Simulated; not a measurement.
CdTe (rock salt)

```yaml
crystal:
  lattice:
    - [0.00000, 3.01114, 3.01114]
    - [3.01114, 0.00000, 3.01114]
    - [3.01114, 3.01114, 0.00000]
  atoms:
    - { symbol: Cd, position: [0.50000, 0.50000, 0.50000] }
    - { symbol: Te, position: [0.00000, 0.00000, 0.00000] }
```

The slice is a {100} plane (indices of the conventional cell) through the point (0.000, 0.000, 0.000) (fractional), spanned by u = [100] and v = [0 1 -1] in vectors of this cell: u (4.26 Å) and v (4.26 Å, at 90° to u). It covers one period; positions are fractions (u, v).

The numbers are results of PBE-D3(BJ) (plane waves to 420 eV, PAW, scalar-relativistic), not measurements. k mesh 13×13×13. Inside the PAW spheres the values are not all-electron values, and peaks at nuclei hang on which shells count as valence. CdTe was relaxed with its symmetry unable to fall. Spin-orbit coupling is left out, though Te is heavy. The relaxation of CdTe began in Pnma and ended in this group. This is one of several known forms of CdTe; the measured ambient cells at hand have space group No. 216.

Three fields on this plane, each scaled to ten steps between its own extremes (0 low, 9 high; the total valence density on a logarithmic scale, the potential cut 8 eV below its top; x marks points blanked near nuclei; v = 0 in the bottom row):

Map A
```
|xxxxx03789998730xxxx|
|xxxxx04789998740xxxx|
|xxxx0157777777510xxx|
|xxx004565444565400xx|
|00014543000003454100|
|33455420xxxxx0245543|
|7777630xxxxxxx036777|
|988750xxxxxxxxx05788|
|999740xxxxxxxxx04799|
|999740xxxxxxxxx04799|
|999740xxxxxxxxx04799|
|988750xxxxxxxxx05788|
|7777630xxxxxxx036777|
|33455420xxxxx0245543|
|00014543000003454100|
|xxx004565444565400xx|
|xxxx0157777777510xxx|
|xxxxx04789998740xxxx|
|xxxxx03789998730xxxx|
|xxxxx03799999730xxxx|
```

Map B
```
|xxxxx89730003798xxxx|
|xxxxx99620002699xxxx|
|xxxx8984210124898xxx|
|xxx899521111125998xx|
|88999521112111259998|
|99985211xxxxx1125899|
|8764211xxxxxxx112467|
|332211xxxxxxxxx11223|
|000111xxxxxxxxx11100|
|000012xxxxxxxxx21000|
|000111xxxxxxxxx11100|
|332211xxxxxxxxx11223|
|8764211xxxxxxx112467|
|99985211xxxxx1125899|
|88999521112111259998|
|xxx899521111125998xx|
|xxxx8984210124898xxx|
|xxxxx99620002699xxxx|
|xxxxx89730003798xxxx|
|xxxxx89830003898xxxx|
```

Map C
```
|xxxxx96420002469xxxx|
|xxxxx86421112468xxxx|
|xxxx9864322234689xxx|
|xxx987554444455789xx|
|99887666788876667889|
|76665679xxxxx9765666|
|4444569xxxxxxx965444|
|222347xxxxxxxxx74322|
|001248xxxxxxxxx84210|
|001248xxxxxxxxx84210|
|001248xxxxxxxxx84210|
|222347xxxxxxxxx74322|
|4444569xxxxxxx965444|
|76665679xxxxx9765666|
|99887666788876667889|
|xxx987554444455789xx|
|xxxx9864322234689xxx|
|xxxxx86421112468xxxx|
|xxxxx96420002469xxxx|
|xxxxx97420002479xxxx|
```

Task: Assign the maps to these fields: electron localisation function (ELF); valence electron density; electrostatic potential energy of an electron, from the cell's mean.

Result: A is the electrostatic potential energy of an electron, from the cell's mean; B is the electron localisation function (ELF); C is the valence electron density.
